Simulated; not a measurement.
An elastic constant from a strain scan in KLiICl

The calculation used DFT PBE, scalar-relativistic, plane waves, PAW. Cutoff 420 eV, Γ-centred 6×6×4 k-points, Gaussian smearing of 0.05 eV. No spin polarisation. Energies are free energies at this smearing, counted from the undisturbed cell; pressure is positive in compression.

Reference structure (as given, not relaxed at this level; it stands at 0.0 GPa, and it needn't be the usual structure):

```
K Li I Cl
1.0
     4.31065    0.00000    0.00000
     0.00000    4.31065    0.00000
     0.00000    0.00000    6.86751
K Li I Cl
1 1 1 1
Direct
  0.50000 0.50000 0.50000
  0.00000 0.00000 0.00000
  0.50000 0.50000 0.00000
  0.00000 0.00000 0.50000
```

The cell is strained by ε times the Voigt pattern (1, -1, 0, 0, 0, 0) (xx, yy, zz, yz, xz, xy; engineering shear) with fractional coordinates fixed. The cell holds 4 atoms in V0 = 127.61 Å³. The stress column is τ = (1/V0) dE/dε, got from the stress tensor σ (compression positive) at each point as −det(1 + εP) σ : P(1 + εP)⁻¹, with P the pattern as a tensor.

```csv
ε,ΔE (meV/atom),τ (GPa)
-0.0525,12.174,-2.374
-0.0450,8.898,-2.014
-0.0375,6.152,-1.664
-0.0300,3.923,-1.322
-0.0225,2.200,-0.986
-0.0150,0.976,-0.655
-0.0075,0.243,-0.327
0.0000,0.000,0.000
0.0075,0.243,0.327
0.0150,0.976,0.655
0.0225,2.200,0.986
0.0300,3.923,1.322
0.0375,6.152,1.664
0.0450,8.898,2.014
0.0525,12.174,2.374
0.0600,?,?
```

**Question.** Which combination of elastic constants does this scan measure, and how large is it?

**Answer.** For small ε, τ = τ0 + Kε with K = pᵀCp, which for this pattern is C11 + C22 − 2 C12 in the Cartesian frame shown. The parabola through τ at ε = -0.0075, 0 and 0.0075 has slope K = 44 GPa at zero. The energies per cell, E = NΔE, of the same two points give K = 2[E(ε₊)/ε₊ − E(ε₋)/ε₋]/[(ε₊ − ε₋)V0] = 43 GPa, in agreement.

**Question.** Predict the withheld row at ε = 0.0600 from the harmonic law, and compare.

**Answer.** ΔE = V0(τ0 ε + Kε²/2)/N = 15.608 meV/atom and τ = 2.61 GPa. The calculation gives 15.995 meV/atom and 2.75 GPa, a miss of 2.5 % of the harmonic energy, so the harmonic law still holds here.

Time and hardware: 9 of the runs behind this (PBE single point; inputs of 4 atoms) needed 2.6 to 4 s of wall time each (median 3.7 s), on one thread (processor not recorded). The program was a development build.
